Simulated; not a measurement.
Input:

CaO:
Space group F-43m (No. 216); a = b = c = 5.1793 Å, α = β = γ = 90.00°

| atom | site | symmetry | x | y | z |
|---|---|---|---|---|---|
| Ca | 4a | -43m | 0.0000 | 0.0000 | 0.0000 |
| O | 4d | -43m | 0.7500 | 0.7500 | 0.7500 |
(The calculation used a cell of 2 atoms; values per cell refer to that cell.)

This is the PBEsol-relaxed structure.

**Question.** All from the unnamed program at the PBEsol level (PAW), unless another level is named. Estimate the static dielectric constant ε0 (ions relaxed, cell fixed).

**Answer.** 7.07.

**Question.** And the largest static χ(2) component?

**Answer.** 16 pm/V.

**Question.** Give the electronic dielectric constant ε∞ (DFPT).

**Answer.** 3.34.

**Question.** And the Born charges (a third of the trace)?

**Answer.** Ca +2.09, O -2.09 e.

The start of the workflow was typed in or built on a structure type; neither database checked (COD, Materials Project) lists it. It is not the phase usual at ambient conditions (space group No. 225). The cell was relaxed with PBEsol under the symmetry of its start; phonons on a q-mesh show no instability.

Potentials: the earlier of the program's two PAW sets. The files were generated under PBE; for other functionals the program regenerates the frozen cores, and for LDA and PBEsol the local potential too.
